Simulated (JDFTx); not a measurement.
An input for JDFTx (a modified build) (SnTe(100), vacuum; bohr, hartree) and the course of its log:

```
lattice \
  8.5140151299 0.0000000000 0.0000000000 \
  0.0000000000 8.5140151299 0.0000000000 \
  0.0000000000 0.0000000000 48.3769887904
coords-type Lattice
ion Sn 0.5000000000 0.5000000000 -0.1866688480 1
ion Sn 0.0000000000 0.0000000000 -0.0622229490 0
ion Sn 0.5000000000 0.5000000000 0.0622229490 0
ion Sn 0.0000000000 0.0000000000 0.1866688480 1
ion Te 0.0000000000 0.0000000000 -0.1866688480 1
ion Te 0.5000000000 0.5000000000 -0.0622229490 0
ion Te 0.0000000000 0.0000000000 0.0622229490 0
ion Te 0.5000000000 0.5000000000 0.1866688480 1
ion-species pseudo/sn_pbe_v1.4.upf
ion-species pseudo/te_pbe_v1.upf
elec-cutoff 20 100
elec-ex-corr gga-PBE
coulomb-interaction Slab 001
coulomb-truncation-embed 0 0 0
kpoint-folding 4 4 1
elec-smearing Fermi 0.003
lcao-params 10
elec-n-bands 48
converge-empty-states yes
electronic-scf nIterations 100 energyDiffThreshold 1e-07
ionic-minimize nIterations 10 energyDiffThreshold 1e-5 knormThreshold 4e-4
dump-name vac.$VAR
dump End State Ecomponents EigStats BandEigs Forces ElecDensity IonicPositions Fillings Kpoints Dtot
```

```
[the ionic steps are shown, and the last electronic cycles]
IonicMinimize: Iter:   0  F: -312.983348095195197  |grad|_K:  3.613e-03
IonicMinimize: 	Wolfe criterion not satisfied: alpha: 1  (E-E0)/|gdotd0|: -0.985316  gdotd/gdotd0: 1.03844 (taking cubic step)
IonicMinimize: 	Wolfe criterion not satisfied: alpha: 3  (E-E0)/|gdotd0|: -2.9247  gdotd/gdotd0: 0.953419 (taking cubic step)
IonicMinimize: Iter:   1  F: -312.984392775007223  |grad|_K:  3.208e-03  alpha:  7.000e+00  linmin: -5.966e-01
IonicMinimize: Iter:   2  F: -312.986057061595716  |grad|_K:  2.579e-03  alpha:  2.287e-01  linmin: -5.148e-01
IonicMinimize: Iter:   3  F: -312.987180564816470  |grad|_K:  1.659e-03  alpha:  2.255e-01  linmin: -3.740e-01
IonicMinimize: Iter:   4  F: -312.987850530936498  |grad|_K:  4.106e-04  alpha:  5.936e-01  linmin: -1.062e-01
SCF: Cycle: 16   F: -312.987903364303975   dF: -6.673e-08   |Residual|: 1.025e-04   |deigs|: 2.263e-04
	FillingsUpdate:  mu: -0.146179102  nElectrons: 80.000000
SCF: Cycle: 17   F: -312.987903410803199   dF: -4.650e-08   |Residual|: 3.164e-05   |deigs|: 7.272e-05
SCF: Converged (|Delta E|<1.000000e-07 for 2 iters).
IonicMinimize: Iter:   5  F: -312.987903410803199  |grad|_K:  2.283e-05  alpha:  1.000e+00  linmin:  4.934e-03
IonicMinimize: Converged (|grad|_K<4.000000e-04).
```

This run gave no converged result. The electrons converged at the last geometry, but the relaxation ended without meeting its force or energy threshold; the structure isn't a minimum.
